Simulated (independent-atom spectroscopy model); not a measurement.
Simulated ion backscattering from a thin film (Rutherford cross sections with L'Ecuyer screening, mean atomic weights, no energy loss or resonances); ideal resolution, and atoms about as light as the ion give no peak. Conditions: 2 MeV ⁴He ions, scattering angle 165°.

Question: Which composition gives this spectrum?

| energy (keV) | relative intensity |
| --- | --- |
| 433 | 0.50 |
| 1508 | 35.2 |
| 1531 | 38.0 |
| 1801 | 100.0 |

In this model the signal per atom, relative to the largest, is 0.00495 for the peak at 433, 0.176 for the peak at 1508, 0.190 for the peak at 1531, 1.00 for the peak at 1801.

A. Sm₂Fe₃Co₄B
B. SmFe₂Co₂B
C. Sm₂Fe₂Co₄B
D. Sm₂Fe₃Co₂B

Answer: B. Assignments: 433 B, 1508 Fe, 1531 Co, 1801 Sm. Intensity over signal per atom gives B 0.50/0.00495 ≈ 100, Fe 35.2/0.176 ≈ 200, Co 38.0/0.190 ≈ 200, Sm 100.0/1.00 ≈ 100, in the ratio 1 : 2 : 2 : 1.
